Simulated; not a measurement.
According to plane-wave PAW PBE, LiAlO2 in the trigonal phase (R-3m; Li on 3a, Al on 3b, O on 6c) relaxes to a = 2.825 Å, c = 14.349 Å. Li has 6 nearest neighbours from 2.13 Å (octahedral); Al has 6 nearest neighbours from 1.93 Å (octahedral). Against the elements it lies at -2.69 eV/atom, with no fitted shifts.

The Kohn–Sham gap is 6.17 eV (indirect).

The first step of the workflow began from a Materials Project structure, measured or hypothetical; the Crystallography Open Database copy checked does not list it. COD files the formula under space group No. 92. Whether it is the stable phase at ambient conditions was not checked. Symmetry was held in the PBE relaxation; its stability against distortions is not shown here. The references are the lowest solids computed at this level, not always the standard phases (solids in place of the gases).

Potentials: the later of the program's two PAW sets.
